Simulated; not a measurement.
A plane-wave DFT run (scalar-relativistic PAW potentials unless the input names others): input and command.

```yaml
crystal:
  lattice:
    - [4.442275392, -7.6942466801, 0.0]
    - [-4.442275392, -7.6942466801, 0.0]
    - [0.0, -5.1294977867, -7.2596514413]
  atoms:
    - { symbol: Te, position: [0.0, 0.0, 0.5] }
    - { symbol: Te, position: [0.5, 0.0, 0.5] }
    - { symbol: Te, position: [0.0, 0.5, 0.5] }
    - { symbol: Te, position: [0.5, 0.5, 0.5] }
    - { symbol: Pb, position: [0.2458456522, 0.2376748654, 0.770832125] }
    - { symbol: Pb, position: [0.7458456203, 0.2376750382, 0.7708320146] }
    - { symbol: Pb, position: [0.2409283427, 0.7490989248, 0.769329476] }
    - { symbol: Pb, position: [0.7409281524, 0.7490989391, 0.7693294501] }
    - { symbol: Pb, position: [0.7541543478, 0.7623251346, 0.229167875] }
    - { symbol: Pb, position: [0.2541543797, 0.7623249618, 0.2291679854] }
    - { symbol: Pb, position: [0.7590716573, 0.2509010752, 0.230670524] }
    - { symbol: Pb, position: [0.2590718476, 0.2509010609, 0.2306705499] }
    - { symbol: S, position: [0.25, 0.5, 0.0] }
    - { symbol: S, position: [0.0, 0.0, 0.0] }
    - { symbol: S, position: [0.5, 0.0, 0.0] }
  symmetry: { detect: false }
total_charge: 2
basis:
  ecutwfc: "450 eV"
kpoints:
  mp_grid: { grid: [3, 3, 4] }
hamiltonian:
  xc: pbe
scf:
  occupations: { method: gaussian, width: 0.05 }
output:
  forces: true
  eigenvalues: true
  stress: true
```

```bash
dft run input.yaml --threads 4 --pin off --max-ram 9216MiB --backend cpu --events-out ev --progress --plain --runs-dir out
```

Abridged log:
```
Basis set: ecut = 450 eV, 10849 PW (Γ), exchange–correlation on 128×128×128 points (8 copies of the dense FFT grid, shifted against one another)
Bands: 116, of which v1, the nominal top of the filled ones, is band 96 counted from 1 (95 counted from 0)
Symmetry: 1 space group operations
k-points: 19 of 36 (time reversal used)
SCF iter   1: F=—  HF=-125895.683784 eV  |F-HF|=—  |Δ(HF+E_count)|=         —  Δρ=2.05e-2  dr2=4.24e0  ethr=1.77e-3  ⟨swp⟩=8.3  Hψ=11003  notcnv=0  defer=50
SCF iter   2: F=—  HF=-125894.369330 eV  |F-HF|=—  |Δ(HF+E_count)|=    1.31e0  Δρ=7.00e-3  dr2=4.16e-1  ethr=1.77e-3  ⟨swp⟩=4.0  Hψ=4629  notcnv=0  defer=252
SCF iter   3: F=—  HF=-125894.217533 eV  |F-HF|=—  |Δ(HF+E_count)|=   1.52e-1  Δρ=2.70e-3  dr2=7.87e-2  ethr=2.17e-4  ⟨swp⟩=3.7  Hψ=3784  notcnv=0  defer=157
automatic band count: iteration 3 solves 111 bands in place of 116: the levels show a gap, and the empty bands left out lie too high to hold charge; the band table lists the bands solved (type scf.n_extra_bands for more)
SCF iter   4: F=—  HF=-125894.200655 eV  |F-HF|=—  |Δ(HF+E_count)|=   1.69e-2  Δρ=1.23e-3  dr2=1.52e-2  ethr=4.10e-5  ⟨swp⟩=3.9  Hψ=4344  notcnv=0  defer=157
SCF iter   5: F=—  HF=-125894.200755 eV  |F-HF|=—  |Δ(HF+E_count)|=   1.01e-4  Δρ=4.82e-4  dr2=2.91e-3  ethr=7.94e-6  ⟨swp⟩=5.2  Hψ=4714  notcnv=0  defer=243
automatic band count: iteration 5 solves 116 bands in place of 111: the levels no longer show a gap clear of their residuals, so the SCF keeps every band
SCF iter   6: F=—  HF=-125894.200816 eV  |F-HF|=—  |Δ(HF+E_count)|=   6.04e-5  Δρ=1.66e-4  dr2=3.22e-4  ethr=1.51e-6  ⟨swp⟩=2.0  Hψ=2910  notcnv=0  defer=243
SCF iter   7: F=—  HF=-125894.201147 eV  |F-HF|=—  |Δ(HF+E_count)|=   3.31e-4  Δρ=6.16e-5  dr2=4.71e-5  ethr=1.68e-7  ⟨swp⟩=3.1  Hψ=2978  notcnv=0  defer=243
SCF iter   8: F=—  HF=-125894.201465 eV  |F-HF|=—  |Δ(HF+E_count)|=   3.19e-4  Δρ=2.03e-5  dr2=3.18e-6  ethr=2.45e-8  ⟨swp⟩=2.9  Hψ=3754  notcnv=0  defer=243
SCF iter   9: F=—  HF=-125894.201469 eV  |F-HF|=—  |Δ(HF+E_count)|=   4.01e-6  Δρ=6.12e-6  dr2=3.17e-7  ethr=1.65e-9  ⟨swp⟩=3.6  Hψ=4164  notcnv=0  defer=243
SCF iter  10: F=-125894.201470 eV  HF=-125894.201470 eV  |F-HF|=6.30e-8  |Δ(HF+E_count)|=   4.56e-7  Δρ=2.37e-6  dr2=5.41e-8  ethr=5.21e-11  ⟨swp⟩=17.9  Hψ=15445  notcnv=0
SCF 1 converged in 10 iterations: F = -125894.201470 eV  dr2 = 5.41e-8
SCF converged after 10 iterations
Free energy (F): -125894.201470 eV
Harris-Foulkes:  -125894.201470 eV  (|F-HF|=6.30e-8)
Internal energy: -125894.199632 eV  (E = F + TS)
E sigma→0 (E₀):  -125894.200551 eV
Entropy (-TS):   -0.001838 eV (-0.123 meV/atom)
Fermi energy:    7.894177 eV
--- Forces (eV/Å), atoms counted from 1 ---
  atom   1  Te    -0.45678403     0.79870094    -0.00382758
  atom   2  Te     0.45678371    -0.79870258     0.00382844
  atom   3  Te    -0.07093416    -0.04121153    -0.26428309
  atom   4  Te     0.07093508     0.04121188     0.26428314
  atom   5  Pb     0.10304141     0.03954615     0.04418106
  atom   6  Pb     0.08385398     0.06925179     0.04414979
  atom   7  Pb    -4.36684215    -2.53236872     6.27514578
  atom   8  Pb    -0.26091167    -0.14745086     0.43085107
  atom   9  Pb    -0.08385099    -0.06925129    -0.04415035
  atom  10  Pb    -0.10304440    -0.03954642    -0.04418039
  atom  11  Pb     0.26091504     0.14744707    -0.43085148
  atom  12  Pb     4.36683828     2.53236664    -6.27514159
  atom  13  S      0.00000000     0.00000764    -0.00000426
  atom  14  S     -0.11463773    -0.06337430     0.02119074
  atom  15  S      0.11463744     0.06337382    -0.02119084
--- Stress (GPa, compression-positive) ---
        4.125857       1.844702      -5.060570
        1.844702       2.014825      -2.927853
       -5.060570      -2.927853       7.419316
  P = ⅓ Tr σ = 4.5200 GPa (45.200 kbar)
```

Apart from outputs and empty bands, the input differs from a reference run on usual settings in crystal.symmetry: not typed → {"detect": false}; basis.ecutwfc: 420 → "450 eV". The reference, at the same geometry (not necessarily relaxed), gave pressure 4.52 GPa (with the neutralising background of the charged cell), largest force 8.054 eV/Å, gap on the mesh 0.04 eV. This run converged in 10 SCF iterations (reference: 10) with an energy at zero smearing 0.36 meV/atom below the reference's, pressure 4.52 GPa (with the neutralising background of the charged cell), largest force 8.054 eV/Å, gap on the mesh 0.04 eV.

It took 54 s on 4 threads of Arm Neoverse V1, on a shared host, peak memory 2 GiB.